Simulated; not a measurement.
MgS (rock salt, Fm-3m) at seven volumes, plane-wave PAW PBEsol, scaled uniformly. One row is withheld.

```tsv
V (Å³/atom)	P (GPa)
15.827	8.92
16.348	5.48
16.870	2.53
17.392	0.00
17.914	?
18.436	-4.04
18.957	-5.65
```

Fit the shown pressures and predict the withheld one.

P = (3/2)B₀(x^(7/2) − x^(5/2))[1 + (3/4)(B′ − 4)(x − 1)] with x = (V₀/V)^(2/3). Least squares on the six rows gives V₀ = 17.392 Å³/atom, B₀ = 78.1 GPa, B′ = 4.07. At V = 17.914, x = 0.9805 and P = -2.17 GPa. The run itself gave -2.17 GPa.

The cell was relaxed with PBEsol under the symmetry of its start; phonons on a q-mesh show no instability.

Potentials: the earlier of the program's two PAW sets. The files were generated under PBE; for other functionals the program regenerates the frozen cores, and for LDA and PBEsol the local potential too.
